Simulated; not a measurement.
CdO:
```yaml
crystal:
  lattice:
    - [3.31039, 0.00000, 0.00000]
    - [0.00000, 3.31039, 0.00000]
    - [0.00000, 0.00000, 5.85892]
  atoms:
    - { symbol: Cd, position: [0.00000, 0.50000, 0.00000] }
    - { symbol: Cd, position: [0.50000, 0.00000, 0.50000] }
    - { symbol: O, position: [0.00000, 0.00000, 0.25000] }
    - { symbol: O, position: [0.00000, 0.00000, 0.75000] }
```

Relaxed with HSE06. Special points in fractions of this cell's reciprocal vectors: Γ (0.000, 0.000, 0.000); X (0.000, 0.500, 0.000); M (0.500, 0.500, 0.000); Z (0.000, 0.000, 0.500); R (0.000, 0.500, 0.500); A (0.500, 0.500, 0.500).

List the band energies nearest the Fermi level at these points for plane-wave PAW HSE06.

In eV from the Fermi level; about four levels below and three above (degenerate sets whole), none deeper than 8.9 eV; … stands for higher levels left out; points with the same levels are listed once.

```
k                    below           above
-  -----------------------  --------------
Γ  -2.00 -0.48 -0.48 -0.02          5.22 …
X  -3.37 -2.08 -0.85 -0.58     3.53 4.89 …
M  -3.52 -3.52 -3.37 -3.37  0.03 2.46 6.32
Z  -2.15 -2.15 -0.96 -0.96     2.58 2.58 …
R  -3.53 -2.20 -2.15 -0.50     4.13 5.14 …
A  -3.23 -3.23 -2.12 -2.12     3.89 3.89 …
```

Space group P4_2/mmc. A made-up cell: these elements were put on the sites of a structure type; neither database checked (COD, Materials Project) lists it. It is not the phase usual at ambient conditions (space group No. 225). The HSE06 relaxation kept the symmetry of its start; whether a distortion lowers the energy is not shown. The hybrid run found no gap, on a coarse k-mesh. Scalar-relativistic: spin–orbit coupling is off unless named, which matters more the heavier the elements.

Potentials: the later of the program's two PAW sets.
